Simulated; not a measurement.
Input file for the program:

Input:
```yaml
crystal:
  lattice:
    - [5.4210390156, 0.0, 0.0]
    - [0.0, 5.0920864596, 0.0]
    - [-4.5425340964, 0.0, 12.8802254034]
  atoms:
    - { symbol: La, position: [0.3448332709, 0.8023453722, 0.3362810129] }
    - { symbol: La, position: [0.6551667291, 0.1976546278, 0.6637189871] }
    - { symbol: La, position: [0.6551667291, 0.3023453722, 0.1637189871] }
    - { symbol: La, position: [0.3448332709, 0.6976546278, 0.8362810129] }
    - { symbol: Sb, position: [0.0815243274, 0.7515568738, 0.0694309374] }
    - { symbol: Sb, position: [0.9184756726, 0.2484431262, 0.9305690626] }
    - { symbol: Sb, position: [0.9184756726, 0.2515568738, 0.4305690626] }
    - { symbol: Sb, position: [0.0815243274, 0.7484431262, 0.5694309374] }
    - { symbol: O, position: [0.2435933412, 0.4362775479, 0.0272413633] }
    - { symbol: O, position: [0.7564066588, 0.5637224521, 0.9727586367] }
    - { symbol: O, position: [0.7564066588, 0.9362775479, 0.4727586367] }
    - { symbol: O, position: [0.2435933412, 0.0637224521, 0.5272413633] }
    - { symbol: O, position: [0.0066496399, 0.6041997783, 0.1867212104] }
    - { symbol: O, position: [0.9933503601, 0.3958002217, 0.8132787896] }
    - { symbol: O, position: [0.9933503601, 0.1041997783, 0.3132787896] }
    - { symbol: O, position: [0.0066496399, 0.8958002217, 0.6867212104] }
    - { symbol: O, position: [0.8640979485, 0.0715952886, 0.0556275557] }
    - { symbol: O, position: [0.1359020515, 0.9284047114, 0.9443724443] }
    - { symbol: O, position: [0.1359020515, 0.5715952886, 0.4443724443] }
    - { symbol: O, position: [0.8640979485, 0.4284047114, 0.5556275557] }
    - { symbol: O, position: [0.4129997321, 0.8752934618, 0.16667871] }
    - { symbol: O, position: [0.5870002679, 0.1247065382, 0.83332129] }
    - { symbol: O, position: [0.5870002679, 0.3752934618, 0.33332129] }
    - { symbol: O, position: [0.4129997321, 0.6247065382, 0.66667871] }
kpoints:
  mp_grid: { grid: [6, 6, 3] }
hamiltonian:
  xc: r2scan
  pseudopotentials: { kind: paw }
scf:
  occupations: { method: gaussian, width: 0.01 }
relax:
  f_tol: 0.01
  max_steps: 60
  cell: { stress_tol: 0.015 }
output: { eigenvalues: true }
```

Output (shortened):

```
Pseudopotential: La, paw, valence charge 11
Pseudopotential: Sb, paw, valence charge 15
Pseudopotential: O, paw, valence charge 6
Functional definition: r2SCAN
Crystal: 24 atoms, lattice volume = 355.551 Å³
Basis set: ecut = 500 eV, 8995 PW (Γ), exchange–correlation on 160×160×400 points (64 copies of the dense FFT grid, shifted against one another)
Bands: 124, of which v1, the nominal top of the filled ones, is band 100 counted from 1 (99 counted from 0)
Symmetry: 4 space group operations
Space group: P21/c (ITA 14), of the structure as read, at distance tolerance 7.1e-5 Å
k-points: 40 of 108
SCF 1 converged in 9 iterations: F = -60172.863910 eV  dr2 = 8.94e-8
relax step   1: F+E_penalty+E_count = -60172.86391019 eV  Δ(F+E_penalty+E_count) = +0.000e0 eV  max|allowed force component| = 1.254e-2 eV/Å  Δτ_max = 0.0000 Å  P = -0.009 GPa  Ω = 355.551 Å³  (9 SCF iters, dr2 threshold 1.00e-7 eV, accepted)
Crystal: 24 atoms, lattice volume = 355.450 Å³
Basis set: ecut = 500 eV, 8991 PW (Γ), exchange–correlation on 160×160×400 points (64 copies of the dense FFT grid, shifted against one another)
SCF 2 converged in 7 iterations: F = -60172.864019 eV  dr2 = 7.68e-10
relax step   2: F+E_penalty+E_count = -60172.86401881 eV  Δ(F+E_penalty+E_count) = -1.086e-4 eV  max|allowed force component| = 5.927e-3 eV/Å  Δτ_max = 0.0023 Å  P = +0.027 GPa  Ω = 355.450 Å³  energy of the carried Pulay correction = +4.568e-5 eV  (7 SCF …
Crystal: 24 atoms, lattice volume = 355.576 Å³
Basis set: ecut = 500 eV, 8999 PW (Γ), exchange–correlation on 160×160×400 points (64 copies of the dense FFT grid, shifted against one another)
SCF 3 converged in 7 iterations: F = -60172.864043 eV  dr2 = 1.61e-9
relax step   3: F+E_penalty+E_count = -60172.86404343 eV  Δ(F+E_penalty+E_count) = -2.462e-5 eV  max|allowed force component| = 4.022e-3 eV/Å  Δτ_max = 0.0023 Å  P = +0.018 GPa  Ω = 355.576 Å³  energy of the carried Pulay correction = -1.135e-5 eV  (7 SCF …
Crystal: 24 atoms, lattice volume = 355.793 Å³
Basis set: ecut = 500 eV, 9007 PW (Γ), exchange–correlation on 160×160×400 points (64 copies of the dense FFT grid, shifted against one another)
SCF 4 converged in 8 iterations: F = -60172.864008 eV  dr2 = 8.04e-10
relax step   4: F+E_penalty+E_count = -60172.86400810 eV  Δ(F+E_penalty+E_count) = +3.533e-5 eV  max|allowed force component| = 5.185e-3 eV/Å  Δτ_max = 0.0031 Å  P = -0.003 GPa  Ω = 355.793 Å³  energy of the carried Pulay correction = -1.099e-4 eV  (8 SCF …
Crystal: 24 atoms, lattice volume = 355.873 Å³
SCF 5 converged in 7 iterations: F = -60172.863992 eV  dr2 = 5.03e-10
relax step   5: F+E_penalty+E_count = -60172.86399188 eV  Δ(F+E_penalty+E_count) = +1.622e-5 eV  max|allowed force component| = 4.688e-3 eV/Å  Δτ_max = 0.0016 Å  P = -0.006 GPa  Ω = 355.873 Å³  energy of the carried Pulay correction = -1.461e-4 eV  (7 SCF …
Crystal: 24 atoms, lattice volume = 355.873 Å³
SCF 6 converged in 7 iterations: F = -60172.863985 eV  dr2 = 7.27e-10
relax step   6: F+E_penalty+E_count = -60172.86398545 eV  Δ(F+E_penalty+E_count) = +6.423e-6 eV  max|allowed force component| = 6.664e-3 eV/Å  Δτ_max = 0.0012 Å  P = +0.017 GPa  Ω = 355.873 Å³  energy of the carried Pulay correction = -1.463e-4 eV  (7 SCF …
Crystal: 24 atoms, lattice volume = 355.871 Å³
SCF 7 converged in 9 iterations: F = -60172.864002 eV  dr2 = 6.00e-12
relax step   7: F+E_penalty+E_count = -60172.86400175 eV  Δ(F+E_penalty+E_count) = -9.872e-6 eV  max|allowed force component| = 9.369e-4 eV/Å  Δτ_max = 0.0006 Å  P = +0.000 GPa  Ω = 355.871 Å³  energy of the carried Pulay correction = -1.453e-4 eV  (9 SCF iters, accepted)
Crystal: 24 atoms, lattice volume = 355.871 Å³
SCF 8 converged in 7 iterations: F = -60172.864158 eV  dr2 = 3.08e-12
relax step   8: F+E_penalty+E_count = -60172.86415774 eV  Δ(F+E_penalty+E_count) = -1.560e-4 eV  max|allowed force component| = 9.504e-4 eV/Å  Δτ_max = 0.0000 Å  P =  0.000 GPa  Ω = 355.871 Å³  stress off target by 1.67e-3 GPa  SCF on the basis re-selected at …
SCF converged after 7 iterations
Free energy (F): -60172.864158 eV
Harris-Foulkes:  -60172.864158 eV  (|F-HF|=2.91e-11)
Internal energy: -60172.864158 eV  (E = F + TS)
E sigma→0 (E₀):  -60172.864158 eV
Fermi energy:    9.557712 eV
--- Per-component energies (eV) ---
  E_band       = -1001.601080
  E_kinetic    = 4431.492266
  E_local      = -15437.449244  (includes V_loc(G=0)·N_el)
  E_nonlocal   = 2630.170177
  E_hartree    = 6449.399358
  E_xc         = -2216.023429
  E_vxc        = -2748.965211  (∫ρ·V_xc dr)
  E_paw        = -42763.538493  (= ΣΔE_a)
  E_vpaw       = -2944.691187  (= ΣTr[D̂ρ^β])
  E_aug_tail   = 0.016117  (compensation charges beyond the density's cutoff)
  E_vtau       = 169.027263  (kinetic-family band-sum trace: ∫τ·v_τ [+ j·A + Jᵃ·Aᵃ] dr)
  E_ewald      = -13268.718052
  E_core_change = 1.787143  (= ΣΔE_core)
  E_smearing   =  0.000000  (= −TS)
  E_closure    = 0.000000  (closes the sum)
  Σ components = -60172.864158   (vs F -60172.864158, Δ=0.00e0)
--- Forces (eV/Å), atoms counted from 1 ---
  atom   1  La     0.00021328    -0.00065432     0.00038521
  atom   2  La    -0.00021328     0.00065432    -0.00038521
  atom   3  La    -0.00021328    -0.00065432    -0.00038521
  atom   4  La     0.00021328     0.00065432     0.00038521
  atom   5  Sb    -0.00019510     0.00021836     0.00063287
  atom   6  Sb     0.00019510    -0.00021836    -0.00063287
  atom   7  Sb     0.00019510     0.00021836    -0.00063287
  atom   8  Sb    -0.00019510    -0.00021836     0.00063287
  atom   9  O      0.00044924     0.00013982     0.00064689
  atom  10  O     -0.00044924    -0.00013982    -0.00064689
  atom  11  O     -0.00044924     0.00013982    -0.00064689
  atom  12  O      0.00044924    -0.00013982     0.00064689
  atom  13  O      0.00089542     0.00095042    -0.00028399
  atom  14  O     -0.00089542    -0.00095042     0.00028399
  atom  15  O     -0.00089542     0.00095042     0.00028399
  atom  16  O      0.00089542    -0.00095042    -0.00028399
  atom  17  O     -0.00034914    -0.00032523     0.00050230
  atom  18  O      0.00034914     0.00032523    -0.00050230
  atom  19  O      0.00034914    -0.00032523    -0.00050230
  atom  20  O     -0.00034914     0.00032523     0.00050230
  atom  21  O      0.00013474    -0.00041122     0.00010184
  atom  22  O     -0.00013474     0.00041122    -0.00010184
  atom  23  O     -0.00013474    -0.00041122    -0.00010184
  atom  24  O      0.00013474     0.00041122     0.00010184
  max |Σ_I F_I| component: 4.34e-19 eV/Å
--- Stress (GPa, compression-positive) ---
        0.001207       0.000000      -0.000945
        0.000000      -0.001003       0.000000
       -0.000944       0.000000      -0.000276
  P = ⅓ Tr σ =  0.0000 GPa ( 0.000 kbar)
--- Band table (eV; the first three rows and the last of 40) ---
  k-point 0: bands = ["-22.9820", "-22.9761", "-22.9292", "-22.9249", "-21.3786", "-21.3766", "-21.3175", "-21.3173", "-21.2650", "-21.2649", "-21.2341", "-21.2337", "-21.1106", "-21.1104", "-21.0848", "-21.0847", "-21.0678", "-21.0674", "-21.0372", …
  k-point 1: bands = ["-22.9806", "-22.9777", "-22.9280", "-22.9259", "-21.3781", "-21.3771", "-21.3174", "-21.3173", "-21.2650", "-21.2649", "-21.2340", "-21.2338", "-21.1105", "-21.1104", "-21.0848", "-21.0848", "-21.0677", "-21.0675", "-21.0372", …
  k-point 2: bands = ["-22.9777", "-22.9722", "-22.9319", "-22.9279", "-21.3848", "-21.3829", "-21.2981", "-21.2979", "-21.2905", "-21.2902", "-21.2162", "-21.2155", "-21.1137", "-21.1135", "-21.0920", "-21.0920", "-21.0620", "-21.0616", "-21.0358", …
  k-point 39: bands = ["-22.9522", "-22.9522", "-22.9491", "-22.9491", "-21.3694", "-21.3694", "-21.3582", "-21.3582", "-21.2230", "-21.2230", "-21.2131", "-21.2131", "-21.1205", "-21.1205", "-21.1162", "-21.1162", "-21.0391", "-21.0391", "-21.0350", …
--- Relaxed structure (7 steps of the walk, 6 accepted, 1 SCFs on fresh bases) ---
  F+E_penalty+E_count = -60172.86415774 eV   max|allowed force component| = 9.504e-4 eV/Å   (the final SCF, on the basis selected at the relaxed cell)
  cell:  # Å, volume = 355.8710 Å³
    - [5.4206533993759365, 0.0, -0.0051463369855869225]
    - [0.0, 5.094665329896165, 0.0]
    - [-4.554438512757192, 0.0, 12.890536665386408]
  atoms:
    - { symbol: La, position: [0.34469860925692214, 0.8007025666747815, 0.3361879659749439] }
    - { symbol: La, position: [0.6553013907430779, 0.1992974333252186, 0.6638120340250562] }
    - { symbol: La, position: [0.6553013907430779, 0.30070256667478146, 0.16381203402505606] }
    - { symbol: La, position: [0.3446986092569223, 0.6992974333252185, 0.8361879659749439] }
    - { symbol: Sb, position: [0.08108984881046669, 0.7514862370823349, 0.06936653885465287] }
    - { symbol: Sb, position: [0.9189101511895337, 0.24851376291766514, 0.9306334611453474] }
    - { symbol: Sb, position: [0.9189101511895335, 0.251486237082335, 0.4306334611453471] }
    - { symbol: Sb, position: [0.08108984881046671, 0.7485137629176651, 0.5693665388546527] }
    - { symbol: O, position: [0.2436529823580684, 0.4361649644365912, 0.027742175534818236] }
    - { symbol: O, position: [0.7563470176419318, 0.5638350355634089, 0.9722578244651817] }
    - { symbol: O, position: [0.7563470176419318, 0.9361649644365914, 0.47225782446518183] }
    - { symbol: O, position: [0.24365298235806848, 0.06383503556340875, 0.5277421755348183] }
    - { symbol: O, position: [0.005219382339901629, 0.6044672263299429, 0.18636847081177274] }
    - { symbol: O, position: [0.9947806176600983, 0.39553277367005724, 0.8136315291882271] }
    - { symbol: O, position: [0.9947806176600984, 0.10446722632994294, 0.3136315291882272] }
    - { symbol: O, position: [0.0052193823399019346, 0.8955327736700569, 0.6863684708117729] }
    - { symbol: O, position: [0.8632759407841405, 0.07140427355198938, 0.055228921222669966] }
    - { symbol: O, position: [0.1367240592158595, 0.9285957264480106, 0.94477107877733] }
    - { symbol: O, position: [0.1367240592158596, 0.5714042735519893, 0.4447710787773301] }
    - { symbol: O, position: [0.8632759407841406, 0.4285957264480108, 0.5552289212226699] }
    - { symbol: O, position: [0.41228084420274536, 0.87565852777242, 0.1669394959199839] }
    - { symbol: O, position: [0.587719155797255, 0.12434147222758023, 0.8330605040800162] }
    - { symbol: O, position: [0.5877191557972548, 0.3756585277724198, 0.33306050408001603] }
    - { symbol: O, position: [0.4122808442027455, 0.6243414722275802, 0.666939495919984] }
```

Cost: roughly 40 core-minutes on shared cores.

Space group P2_1/c. The workflow started from a Materials Project entry (that database holds measured and hypothetical structures alike); the Crystallography Open Database copy checked does not list it. Its standing as an ambient phase is unchecked. Symmetry was held in the r²SCAN relaxation; its stability against distortions is not shown here. Spin–orbit coupling is left out wherever it is not named.

Potentials: the later of the program's two PAW sets.

The program is a plane-wave DFT code.
